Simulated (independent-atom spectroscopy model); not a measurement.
Model calculation of the angle-resolved photoelectron peak ratio of a uniform film on a substrate, with effective attenuation lengths from TPP-2M inelastic mean free paths (nominal band gaps) corrected for elastic scattering by the single-scattering albedo, Dirac-Hartree-Slater cross sections, magic-angle geometry in the dipole approximation. Angles are from the surface normal. Film CdTe (5.64 g/cm³) on SiC (3.21 g/cm³), photon energy 1253.6 eV, peaks Te 3d5/2 (film) and C 1s (substrate).

Attenuation lengths: 1.23 nm for the film peak in the film, 1.63 nm for the substrate peak in the film and 1.93 nm in the substrate.

Problem. The model is R = R∞·[1 − exp(−d/(L_f cos θ))]/exp(−d/(L_s cos θ)), with L_f and L_s the lengths of the film and substrate peaks in the film, and R∞ = 3.273 the ratio of the two bulk signals. How thick is the film?

| emission angle (°) | film/substrate ratio |
| --- | --- |
| 0 | 1.49 |
| 10 | 1.51 |
| 20 | 1.60 |
| 30 | 1.75 |
| 40 | 2.01 |
| 45 | 2.21 |
| 50 | 2.48 |
| 55 | 2.84 |

Solution. d = 0.50 nm. At normal emission 1 − exp(−d/L_f) = 0.334 and exp(−d/L_s) = 0.736, which gives R ≈ 1.49.
